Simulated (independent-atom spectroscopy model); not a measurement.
# X-ray reflectivity of PbS / TaN / HfO₂ / Si

Model calculation of the specular X-ray reflectivity by Parratt recursion with Névot-Croce roughness and Henke factors; no beam divergence or background; θ is the grazing angle of incidence, not 2θ. Photon energy 8047.8 eV; layers from the top.

| layer | density (g/cm³) | thickness (nm) | roughness of its top (nm) |
| --- | --- | --- | --- |
| PbS | 7.3 | 5.66 | 0.79 |
| TaN | 12.61 | 15.5 | 0.31 |
| HfO₂ | 9.37 | 11.6 | 0.21 |
| Si | 2.33 | substrate | 0.16 |

```
θ (°)  log₁₀ R
 0.08    -0.02
 0.11    -0.03
 0.14    -0.04
 0.17    -0.05
  0.2    -0.06
 0.23    -0.07
 0.26    -0.08
 0.29    -0.10
 0.32    -0.12
 0.35    -0.15
 0.38    -0.20
 0.41    -0.29
 0.44    -0.53
 0.47    -0.99
  0.5    -1.83
 0.53    -2.11
 0.56    -2.50
 0.59    -1.96
 0.62    -1.75
 0.65    -2.06
 0.68    -2.27
 0.71    -1.98
 0.74    -2.10
 0.77    -2.77
  0.8    -2.35
 0.83    -1.96
 0.86    -2.00
 0.89    -2.44
 0.92    -3.55
 0.95    -2.84
 0.98    -2.62
 1.01    -2.90
 1.04    -3.66
 1.07    -3.33
  1.1    -3.03
 1.13    -3.09
 1.16    -3.32
 1.19    -3.45
 1.22    -3.54
 1.25    -3.66
```

The reflectivity stays below one half from 0.44° on. Away from its ends the grid shows 5 minima deeper than 0.02 in log₁₀ R, and log₁₀ R is -3.7 at 1.25°.
